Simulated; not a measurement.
input.yaml:

```yaml
crystal:
  lattice:
    - [0.0, 3.1459628613, 3.1459628613]
    - [3.1459628613, 0.0, 3.1459628613]
    - [3.1459628613, 3.1459628613, 0.0]
  atoms:
    - { symbol: Cm, position: [0.5, 0.5, 0.5], spin: 7.69 }
    - { symbol: Te, position: [0.0, 0.0, 0.0] }
basis:
  ecutwfc: 420
  ecutrho_ratio: 4
kpoints:
  mp_grid: { grid: [8, 8, 8] }
hamiltonian:
  xc: pbe
  hubbard:
    sites:
      - { species: Cm, l: f, u_eff: 4.0, starting_ns: start.occupation_matrices }
    ns_hold: { iters: 6 }
scf:
  occupations: { method: gaussian, width: 0.05 }
  lower_state_search: "off"
output:
  forces: true
  stress: true
  eigenvalues: true
  populations: true
  hubbard: { sites: [{ species: Cm, l: f }] }
magnetization:
  spin_polarized: true
```

The file start.occupation_matrices holds the open shells' occupation matrices from the run at the neighbouring geometry.

The cell was built from a prototype; rock salt is the usual structure of such lanthanide and actinide compounds.

Predict the main results.

Pressure 0.1 GPa, gap on the mesh zero (metallic), site spin moments Cm 6.98; Te -0.05 μB (PBE+U, scalar-relativistic).

The output:

```
Te: projections on atomic orbitals take those of the free atom [Kr] 4d10 5s2 5p4, of charge +0.00 (hamiltonian.pseudopotentials.projection_atoms); the dataset's partial waves leave at most 7.8e-6 of an orbital's norm unspanned inside its sphere
hamiltonian.hubbard.sites[].starting_ns: atoms 0 take their starting occupation matrices from start.occupation_matrices, whose run converged
Pseudopotentials: kind: paw
Pseudopotential: Cm, paw, valence charge 18, recommended cutoff 420 eV (normal), Cm.paw
Pseudopotential: Te, paw, valence charge 16, recommended cutoff 420 eV (normal), Te.paw
Crystal: 2 atoms, lattice volume = 62.272 Å³
Basis set: ecut = 420 eV, 1243 PW (Γ), exchange–correlation on 60×60×60 points (8 copies of the dense FFT grid, shifted against one another)
Bands: 26, of which v1, the nominal top of the filled ones, is band 17 counted from 1 (16 counted from 0)
Symmetry: 48 space group operations
Space group: Fm-3m (ITA 225), of the structure as read, at distance tolerance 4.0e-5 Å
Magnetic group: BNS 225.116 (UNI 1618), of the structure as read, at distance tolerance 4.0e-5 Å
k-points: 29 of 512
Initial density: superposition of atomic densities (chi_scale 0.1, normalization cell, long waves kept (reshape's long-wave potential 0.00 eV rms))
Starting moments: Σ|m| = 7.69 μB on 1 of 2 sites
Initial wavefunctions: pseudopotential atomic-orbital guess
Functional: x = pbe(κ = 0.804, μ = 0.21951), c = pbe(β = 0.06672)
```

SCF trace (energy estimate counted from the last row):
| iteration | ΔE (eV) | density residual (eV) | M (μB) |
| --- | --- | --- | --- |
| 1 | 0.664 | 3.71e0 | 6.935 |
| 2 | 2.177 | 7.66e-1 | 7.101 |
| 3 | 1.900 | 2.08e-1 | 7.173 |
| 4 | 1.101 | 8.18e-3 | 7.226 |
| 5 | 0.521 | 2.83e-3 | 7.248 |
| 6 | 0.249 | 1.47e-3 | 7.253 |
| 7 | 8.0e-06 | 2.58e-4 | 7.261 |
| 8 | 1.3e-05 | 3.16e-5 | 7.261 |
| 9 | 3.0e-06 | 1.09e-5 | 7.261 |
| 10 | 0.000 | 9.39e-7 | 7.261 |
| 11 | 0.000 | 1.27e-7 | 7.261 |
| 12 | 0.000 | 2.23e-8 | 7.261 |

```
SCF 1 converged in 12 iterations: F = -23176.259953 eV  dr2 = 2.23e-8
SCF converged after 12 iterations
Magnetization: 7.2607 μB (20.6304 up, 13.3696 down)
Absolute magnetization: 7.3740 μB (∫|ρ↑−ρ↓|, with the PAW one-centre terms)
Per-site moments (μB) at R_I (Å): [(6.97960, 1.29771), (-0.05225, 1.29771)]
Free energy (F): -23176.259953 eV
E sigma→0 (E₀):  -23176.259222 eV
Entropy (-TS):   -0.001464 eV (-0.732 meV/atom)
Fermi energy:    13.623109 eV
--- Specified on-site occupations, and those of the state reported ---
  electrons in the specified blocks: 7.0718 specified, 7.0724 found
  site 0 (l=f) ↓: largest change of an orbital's occupation 0.0003; electrons 0.0808 specified, 0.0822 found; spectral distance 0.0006
  site 0 (l=f) ↑: largest change of an orbital's occupation 0.0002; electrons 6.9909 specified, 6.9902 found; spectral distance 0.0003
--- Forces (eV/Å), atoms counted from 1 ---
  atom   1  Cm     0.00000000     0.00000000     0.00000000
  atom   2  Te     0.00000000     0.00000000     0.00000000
--- Stress (GPa, compression-positive) ---
        0.091805       0.000000       0.000000
        0.000000       0.091805       0.000000
        0.000000       0.000000       0.091805
  P = ⅓ Tr σ = 0.0918 GPa (0.918 kbar)
--- Löwdin populations: 2 sites ---
  site symbol       q [e]    m [muB]
     0     Cm     18.0499     7.3486
     1     Te     15.8870    -0.0949
--- Occupation matrices: 1 shell (run DFT+U table (all-electron-ortho-atomic); ε = 4.77e-3) ---
  Cm0 f_5F up     Tr n = 6.9902  λ = 0.998 0.998 0.998 0.999 0.999 0.999 1.000
  Cm0 f_5F dn     Tr n = 0.0822  λ = 0.007 0.008 0.008 0.008 0.017 0.017 0.017
```

These numbers lack spin–orbit coupling. The run wasn't fully tested for a lower electronic state. Site moments are of spin, integrated over atomic spheres. No antiparallel order was tried.

Cost: the PBE+U single point behind this (2 atoms in its input) took 4.9 s on 4 threads (processor not recorded). The program was a development build.
